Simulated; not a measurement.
**Two-dimensional La, first-principles data**

La:
```yaml
crystal:
  lattice:
    - [3.54012, 0.00000, 0.00000]
    - [-1.77006, 3.06584, 0.00000]
    - [0.00000, 0.00000, 26.00000]
  atoms:
    - { symbol: La, position: [0.00000, 0.00000, 0.50000] }
```
The run is spin-polarised; directions of the spins, atom by atom: ↑.
Free-standing layer in the xy plane with vacuum along z and no interaction between images.

Method: DFT-r²SCAN+D4 with PAW potentials. Lattice and atoms are relaxed at this level; other levels are named.

### Structure

- In-plane lattice = a = 3.540 Å
- Distance between the outermost nuclei = 0.00 Å

### Electronic structure

* **Electronic character**: metallic
* **Work function**: 3.39 eV

### Magnetism

- Magnetic order: ferromagnetic
- Net moment: 1.44 μB per atom

Space group P6/mmm (flat triangular-type). The layer was typed in or built on a layer type; whether it exists free-standing was not checked. It is flat by the symmetry kept. The r²SCAN+D4 relaxation kept the symmetry of its start; its stability against distortions is not shown here. Magnetic state: ferromagnetic, the only order run, not a proven ground state. Other orbital occupations within this spin state were not tried. The pairwise dispersion correction was not fitted to metals. Scalar-relativistic: spin–orbit coupling is off unless named, which matters more the heavier the elements.

Potentials: the later of the program's two PAW sets.
